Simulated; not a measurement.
PbS (rock salt)

```
PbS
1.0
    0.00000     6.00905     6.00905
    3.00453     3.00453     6.00905
    3.00453     3.00453     0.00000
Pb S
2 2
Cartesian
  0.00000   0.00000   0.00000
  3.00453   6.00905   9.01358
  3.00453   9.01358   9.01358
  3.00453   6.00905   6.00905
```

A phonon eigenvector at X = (0.5, 0.5, 0.0) is frozen into this cell: atom i moves by Q times the vector below, so Q is the largest atomic displacement, in Å. The cell is held. It is one choice among 2 degenerate patterns. (q is in reciprocal vectors of the primitive cell; the cell shown is doubled to hold the pattern.)

```csv
atom,x,y,z
Pb1,0.000,-0.013,0.000
Pb2,0.000,0.013,0.000
S3,0.000,1.000,0.000
S4,0.000,-1.000,0.000
```

Method: PBE (plane waves to 420 eV, PAW, scalar-relativistic). k mesh 10×10×10 (Γ-centred), Fermi-Dirac smearing 0.05 eV. PbS was relaxed with its symmetry unable to fall. Spin-orbit coupling is left out, though Pb is heavy. The relaxation of PbS began in Pnma and ended in this group.

At one point of the scan the forces (eV/Å) are:

```json
[
 {"atom": "Pb1", "Fx": "0.000", "Fy": "0.000", "Fz": "0.000"},
 {"atom": "Pb2", "Fx": "0.000", "Fy": "0.000", "Fz": "0.000"},
 {"atom": "S3", "Fx": "0.000", "Fy": "0.084", "Fz": "0.000"},
 {"atom": "S4", "Fx": "0.000", "Fy": "-0.084", "Fz": "0.000"}
]
```

**Question.** Which point is it?
(A) Q = -0.280 Å
(B) Q = -0.140 Å
(C) Q = -0.187 Å
(D) Q = -0.093 Å

**Answer.** D, Q = -0.093 Å

(A displaced cell: forces are minus the slopes of the energy, force constants its curvatures, and phonons follow from these.)
